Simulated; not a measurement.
A run. Input:

Input:
```yaml
crystal:
  lattice:
    - [0.0, 2.6148592283, 2.6148592283]
    - [2.6148592283, 0.0, 2.6148592283]
    - [2.6148592283, 2.6148592283, 0.0]
  atoms:
    - { symbol: Mg, position: [0.0, 0.0, 0.0] }
    - { symbol: S, position: [0.5, 0.5, 0.5] }
kpoints:
  mp_grid: { grid: [9, 9, 9] }
  band_path:
    path:
      - [[0.0, 0.0, 0.0], [0.5, 0.0, 0.5], [0.625, 0.25, 0.625]]  # Γ-X-U
      - [[0.375, 0.375, 0.75], [0.0, 0.0, 0.0], [0.5, 0.5, 0.5], [0.5, 0.25, 0.75], [0.5, 0.0, 0.5]]  # K-Γ-L-W-X
      - [VBM, CBM]
    npoints: 18
basis: { xc_grid: 2 }
hamiltonian:
  xc: pbe
  pseudopotentials: { kind: paw }
scf:
  n_extra_bands: 8
  convergence: { dr2_threshold: 0.0000000001 }
  occupations: { method: fixed }
checkpoint: { write: static.run }
output:
  forces: true
  stress: true
  eigenvalues: true
  cutoff_correction: 700 eV
  dos:
    e_range: [-15.0, 12.0]
    de: 0.05
    nscf_kmesh: { grid: [14, 14, 14] }
    projected: { site_lists: { cell: [Mg, S] } }
```

Output (shortened):

```
Pseudopotential: Mg, paw, valence charge 10
Pseudopotential: S, paw, valence charge 6
Functional definition: PBE
Crystal: 2 atoms, lattice volume = 35.758 Å³
Basis set: ecut = 420 eV, 725 PW (Γ), exchange–correlation on 50×50×50 points (8 copies of the dense FFT grid, shifted against one another)
Bands: 16, of which v1, the nominal top of the filled ones, is band 8 counted from 1 (7 counted from 0)
Symmetry: 48 space group operations
Space group: Fm-3m (ITA 225), of the structure as read, at distance tolerance 3.3e-5 Å
k-points: 35 of 729
SCF iter   1: F=—  HF=-2828.749046 eV  |F-HF|=—  |Δ(HF+E_count)|=         —  Δρ=3.86e-4  dr2=3.93e-5  ethr=1.77e-3  ⟨swp⟩=5.7  Hψ=2699  notcnv=0  defer=197
preconditioner: auto → none
SCF iter   2: F=—  HF=-2828.748895 eV  |F-HF|=—  |Δ(HF+E_count)|=   1.51e-4  Δρ=3.09e-4  dr2=4.54e-5  ethr=2.46e-7  ⟨swp⟩=3.1  Hψ=1273  notcnv=0  defer=206
SCF iter   3: F=—  HF=-2828.748912 eV  |F-HF|=—  |Δ(HF+E_count)|=   1.77e-5  Δρ=1.39e-4  dr2=6.94e-6  ethr=2.46e-7  ⟨swp⟩=2.0  Hψ=605  notcnv=0  defer=199
SCF iter   4: F=—  HF=-2828.748913 eV  |F-HF|=—  |Δ(HF+E_count)|=   6.87e-7  Δρ=7.77e-5  dr2=3.17e-6  ethr=4.34e-8  ⟨swp⟩=1.3  Hψ=516  notcnv=0  defer=113
SCF iter   5: F=—  HF=-2828.748912 eV  |F-HF|=—  |Δ(HF+E_count)|=   1.10e-6  Δρ=3.49e-5  dr2=7.05e-7  ethr=1.98e-8  ⟨swp⟩=1.3  Hψ=507  notcnv=0  defer=92
SCF iter   6: F=—  HF=-2828.748912 eV  |F-HF|=—  |Δ(HF+E_count)|=   2.32e-7  Δρ=8.06e-6  dr2=3.83e-8  ethr=4.41e-9  ⟨swp⟩=2.0  Hψ=557  notcnv=0  defer=92
SCF iter   7: F=—  HF=-2828.748912 eV  |F-HF|=—  |Δ(HF+E_count)|=   1.12e-8  Δρ=2.12e-6  dr2=2.70e-9  ethr=2.39e-10  ⟨swp⟩=2.1  Hψ=578  notcnv=0  defer=92
SCF iter   8: F=-2828.748912 eV  HF=-2828.748912 eV  |F-HF|=4.09e-11  |Δ(HF+E_count)|=  8.44e-10  Δρ=3.06e-7  dr2=5.74e-11  ethr=1.00e-12  ⟨swp⟩=8.3  Hψ=3144  notcnv=0
SCF 1 converged in 8 iterations: F = -2828.748912 eV  dr2 = 5.74e-11
NSCF: frozen V_eff on 16 k-points
NSCF: frozen V_eff on 16 k-points
NSCF: frozen V_eff on 16 k-points
NSCF: frozen V_eff on 5 k-points
NSCF: frozen V_eff on 5 k-points
NSCF: frozen V_eff on 11 k-points
NSCF: frozen V_eff on 9 k-points
NSCF: frozen V_eff on 5 k-points
NSCF: frozen V_eff on 9 k-points
NSCF: frozen V_eff on 4 k-points
NSCF: frozen V_eff on 6 k-points
NSCF: frozen V_eff on 4 k-points
NSCF: frozen V_eff on 6 k-points
NSCF: frozen V_eff on 4 k-points
NSCF: frozen V_eff on 129 k-points
NSCF: frozen V_eff on 104 k-points
SCF converged after 8 iterations
Free energy (F): -2828.748912 eV
Harris-Foulkes:  -2828.748912 eV  (|F-HF|=4.09e-11)
Internal energy: -2828.748912 eV  (E = F + TS)
E sigma→0 (E₀):  -2828.748912 eV
Estimated correction to a cutoff of 700 eV: -0.000522 eV
Fermi energy:    6.214552 eV
--- Per-component energies (eV) ---
  E_band       = -334.528793
  E_kinetic    = 184.898009
  E_local      = -1673.491298  (includes V_loc(G=0)·N_el)
  E_nonlocal   = 123.390493
  E_hartree    = 595.613444
  E_xc         = -127.571199
  E_vxc        = -126.803879  (∫ρ·V_xc dr)
  E_paw        = -893.120899  (= ΣΔE_a)
  E_vpaw       = -33.748976  (= ΣTr[D̂ρ^β])
  E_aug_tail   = -0.000001  (compensation charges beyond the density's cutoff)
  E_ewald      = -1038.467461
  E_smearing   =  0.000000  (= −TS)
  E_closure    = 0.000000  (closes the sum)
  Σ components = -2828.748912   (vs F -2828.748912, Δ=0.00e0)
  [band-id]    e_kinetic+e_local+e_nonlocal+2·e_hartree+e_vxc+e_vpaw+e_augmentation_tail = -334.528766   (vs E_band -334.528793, Δ=2.71e-5)
--- Forces (eV/Å), atoms counted from 1 ---
  atom   1  Mg     0.00000000     0.00000000     0.00000000
  atom   2  S      0.00000000     0.00000000     0.00000000
  max |Σ_I F_I| component: 0.0 eV/Å
--- Stress (GPa, compression-positive) ---
        0.002414       0.000000       0.000000
        0.000000       0.002414       0.000000
        0.000000       0.000000       0.002414
  P = ⅓ Tr σ = 0.0024 GPa (0.024 kbar)
--- Band table (eV; the first three rows and the last of 35) ---
  k-point 0: bands = ["-68.5374", "-35.2890", "-35.2890", "-35.2890", "-6.3659", "6.2146", "6.2146", "6.2146", "9.8183", "14.1402", "14.1402", "14.1402", "16.4578", "16.4578", "18.7160", "19.3358"]
  k-point 1: bands = ["-68.5374", "-35.2897", "-35.2891", "-35.2891", "-6.2482", "5.3590", "6.1359", "6.1359", "10.5026", "13.8513", "14.3485", "14.3485", "15.9143", "15.9143", "18.9027", "19.9216"]
  k-point 2: bands = ["-68.5373", "-35.2915", "-35.2894", "-35.2894", "-5.9223", "3.8274", "5.9528", "5.9528", "11.1178", "14.1444", "14.1576", "14.1576", "16.1200", "16.1200", "18.1920", "22.5035"]
  k-point 34: bands = ["-68.5370", "-35.2933", "-35.2925", "-35.2912", "-4.7301", "2.7472", "3.3085", "4.1474", "11.3406", "13.5653", "13.8540", "15.2623", "19.6928", "19.9524", "22.2521", "22.2956"]
```

Cost: around 10 core-seconds (rough) on shared cores.

Symmetry was held in the PBE relaxation; phonons on a q-mesh show no instability.

Potentials: the later of the program's two PAW sets.

The program is a plane-wave DFT code.
